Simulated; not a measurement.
Te$_{2}$Pd in space group P-3m1 (No. 164; Te on 2d, Pd on 1a) is relaxed with PBE in a plane-wave PAW code. What lattice parameters of the conventional cell result?

a = 4.104 Å, c = 5.202 Å.

Give the free coordinates with the occupied sites.

In one choice of origin and axes:

```json
[
 {"atom": "Te", "site": "2d", "symmetry": "3m.", "x": "0.3333", "y": "0.6667", "z": "0.2627"},
 {"atom": "Pd", "site": "1a", "symmetry": "-3m.", "x": "0.0000", "y": "0.0000", "z": "0.0000"}
]
```

Is it a metal or does it have a gap at this level?

No gap at this level.

The first step of the workflow began from a Materials Project structure, measured or hypothetical; the Crystallography Open Database files this formula in space group No. 164, but the cells were not matched. Whether it is the stable phase at ambient conditions was not checked. Symmetry was held in the PBE relaxation; whether a distortion lowers the energy is not shown. The run is not spin-polarised. Spin–orbit coupling is left out wherever it is not named.

Potentials: the later of the program's two PAW sets.
